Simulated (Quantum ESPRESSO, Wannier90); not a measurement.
**MoS2 monolayer, plane waves to Wannier functions**

```
begin unit_cell_cart
ang
    3.1854298692    0.0000000000    0.0000000000
   -1.5927149346    2.7586631887    0.0000000000
    0.0000000000    0.0000000000   17.1032472772
end unit_cell_cart
begin atoms_frac
Mo   0.0000000000  0.0000000000  0.0000000000
S   -0.3333333333  0.3333333333 -0.0907209966
S   -0.3333333333  0.3333333333  0.0907209966
end atoms_frac
```

Materials Project entry mp-1018809; symmetrised, unrelaxed at this level. Level: PBEsol, spinors with spin-orbit coupling; pw.x of Quantum ESPRESSO at 64 Ry with PseudoDojo potentials, 12×12×1 k-points, Wannier90. Density: 12×12×1 mesh, Gaussian smearing 0.01 Ry. The layer is cut from the bulk entry, unrelaxed, and repeats every 17.1 Å along c.

A tight-binding model is made by disentanglement and projection with no localisation steps (num_iter = 0), so the 22 orbitals stay atom-like: hydrogen-like Mo: d; S: p, axes along x, y, z; frozen window up to 4.92 eV relative to the valence-band maximum. It follows pw.x to 0.2 meV rms for states up to 2.6 eV relative to the valence-band maximum. Matrix elements depend on this choice of orbitals and windows.

### Question
What are the on-site energies relative to the valence-band maximum, and how fast do the hoppings decay?

### Answer
```tsv
atom	orbitals	energy (eV)
Mo1	dz2↑ dz2↓	-0.29
Mo1	dxz↑ dxz↓ dyz↑ dyz↓	0.70
Mo1	dx2-y2↑ dx2-y2↓ dxy↑ dxy↓	-0.16
S2	pz↑ pz↓	-1.68
S2	px↑ px↓ py↑ py↓	-1.52
S3	pz↑ pz↓	-1.68
S3	px↑ px↓ py↑ py↓	-1.52
```

```
distance of the centres (Å)  largest modulus (eV)
---------------------------  --------------------
2–3                                           1.6
3–4                                           1.0
4–5                                          0.14
5–6                                         0.069
6–7                                         0.062
7–8                                         0.012
8–9                                         0.014
9–10                                        0.013
10–11                                      0.0030
11–12                                      0.0031
12–13                                      0.0029
```
